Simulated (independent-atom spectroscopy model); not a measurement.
# Electron backscattering and penetration of P₂W

Material: P₂W, density 9.298 g/cm³ (from a cell in the Crystallography Open Database). Simulated by single-scattering Monte Carlo in a thick homogeneous target (6000 tracks per energy, so values carry statistical noise): Dirac partial-wave elastic cross sections of free atoms and continuous slowing down by the Joy-Luo formula, without straggling or secondary electrons. Tracks are followed down to 3 % of the beam energy or 100 eV, whichever is larger.

Beam tilt 45° from the normal.

```
beam (keV)  backscatter coefficient  mean exit energy / beam energy  depth holding 99 % of tracks (nm)  median deposition depth (nm)  radius holding 90 % of exits (nm)
         2                     0.44                            0.71                                 32                           8.1                                 17
        10                     0.48                            0.76                                330                            87                                180
        25                     0.50                            0.78                               1400                           390                                800
```

Run: 0.87 s of CPU time on 1 thread of Intel(R) Xeon(R) Processor @ 2.60GHz (shared host), peak memory 0.87 GiB.
